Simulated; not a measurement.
Al$_{2}$Cu:
```cif
data_Al4Cu2
_chemical_formula_sum 'Cu2 Al4'
_space_group_name_H-M_alt 'P 1'
_space_group_IT_number 1
_cell_length_a 4.87783
_cell_length_b 4.87783
_cell_length_c 4.87783
_cell_angle_alpha 104.161
_cell_angle_beta 104.161
_cell_angle_gamma 120.710
loop_
_space_group_symop_operation_xyz
  'x, y, z'
loop_
_atom_site_label
_atom_site_type_symbol
_atom_site_fract_x
_atom_site_fract_y
_atom_site_fract_z
_atom_site_occupancy
Cu1 Cu 0.75000 0.75000 0.00000 1
Cu2 Cu 0.25000 0.25000 0.00000 1
Al1 Al 0.15926 0.65926 0.81852 1
Al2 Al 0.84074 0.34074 0.18148 1
Al3 Al 0.34074 0.15926 0.50000 1
Al4 Al 0.65926 0.84074 0.50000 1
```

This is the PBEsol-relaxed structure.

All from DFT-PBEsol with PAW potentials, unless another level is named. Give the highest zone-centre frequency.

325 cm^-1.

Next, the bulk modulus (Birch–Murnaghan fit)?

1090 kbar.

Space group I4/mcm. The cell was relaxed with PBEsol under the symmetry of its start; of distortions, only those at the zone centre were tested. No spin polarisation was allowed. As this level gives no gap, phonon frequencies hold no LO–TO term and depend on the k-mesh and smearing (Fermi–Dirac, 0.1 eV here).

Potentials: the earlier of the program's two PAW sets. The files were generated under PBE; for other functionals the program regenerates the frozen cores, and for LDA and PBEsol the local potential too.
